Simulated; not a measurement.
## SnS2: computed property card

SnS₂:
```xyz
6
Lattice="3.6313 0.0000 0.0000 -1.8156 3.1448 0.0000 0.0000 0.0000 11.4218" Properties=species:S:1:pos:R:3 pbc="T T T"
Sn     0.0000     2.0965     7.1399
Sn     1.8156     1.0483     1.4290
S      1.8156     1.0483     8.6057
S      0.0000     2.0965     2.8948
S      0.0000     0.0000    11.3812
S      0.0000     0.0000     5.6703
```

Space group P6_3mc (No. 186); conventional cell a = b = 3.6313 Å, c = 11.4218 Å, α = β = 90.00°, γ = 120.00°.

Method: LDA (plane waves, PAW). Structure relaxed to zero pressure with the same functional. Other levels are named where they apply.

### Cell and energy

- Volume per atom = 21.74 Å³
- Density = 4.66 g/cm³
- Formation energy from the elements (no fitted shifts) = -0.43 eV/atom

### Electronic structure

- Band gap = 0.83 eV (indirect)
- Valence-band maximum = on the K–Γ line, 86 % of the way from K
- Conduction-band minimum = at M (3 equivalent valleys)
- Smallest direct gap on the standard path = 1.24 eV
- Electron effective mass = 0.21, 0.35, 0.66 mₑ (principal values)
- Hole effective mass = 0.25, 4.6, 6.2 mₑ (principal values)
- HSE06 gap on the LDA cell = 1.88 eV
- Gap with spin–orbit coupling = 0.83 eV

### Mechanics

- Bulk modulus (Birch–Murnaghan fit): 27.7 GPa
- Pressure derivative B′: 12.9

### Dielectric response

Electronic dielectric constant ε∞ (DFPT): 9.26 (xx = yy), 7.72 (zz)
Born charges (a third of the trace): Sn +3.92, S -1.96 e

### Charges

- Bader charges = Sn +1.45, S -0.73 e

The workflow started from a Materials Project entry (that database holds measured and hypothetical structures alike); the Crystallography Open Database copy checked does not list it. It is not the phase usual at ambient conditions (space group No. 164). The cell was relaxed with LDA under the symmetry of its start; its stability against distortions is not shown here. A crystal of weakly bound layers computed without a dispersion correction: the cell and the soft elastic constants depend strongly on that. The references are the lowest solids computed at this level, not always the standard phases. Spin–orbit coupling is left out wherever it is not named.

Potentials: the later of the program's two PAW sets.
